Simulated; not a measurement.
ScN$_{4}$Si$_{2}$:
```yaml
crystal:
  lattice:
    - [2.98685, 0.00000, 0.00000]
    - [-1.49342, 2.58668, 0.00000]
    - [0.00000, 0.00000, 40.00000]
  atoms:
    - { symbol: N, position: [0.33333, 0.66667, 0.41171] }
    - { symbol: Si, position: [0.66667, 0.33333, 0.42409] }
    - { symbol: N, position: [0.66667, 0.33333, 0.46801] }
    - { symbol: Sc, position: [0.00000, 0.00000, 0.50000] }
    - { symbol: N, position: [0.33333, 0.66667, 0.53199] }
    - { symbol: Si, position: [0.33333, 0.66667, 0.57591] }
    - { symbol: N, position: [0.66667, 0.33333, 0.58829] }
```
The layer is periodic in x and y and isolated along z.

Relaxed with PBE.

Question: All from DFT-PBE with PAW potentials, unless another level is named. Give the electronic character.

Answer: metallic.

Question: Predict the work function.

Answer: 6.95 eV.

Space group P-3m1 (MA2Z4 (octahedral core, outer Z over the far inner Z)-type). The layer was typed in or built on a layer type; whether it exists free-standing was not checked. The PBE relaxation kept the symmetry of its start; whether a distortion lowers the energy is not shown. The workflow began spin-polarised and lost its moments. The results are for this non-magnetic state.

Potentials: the later of the program's two PAW sets.
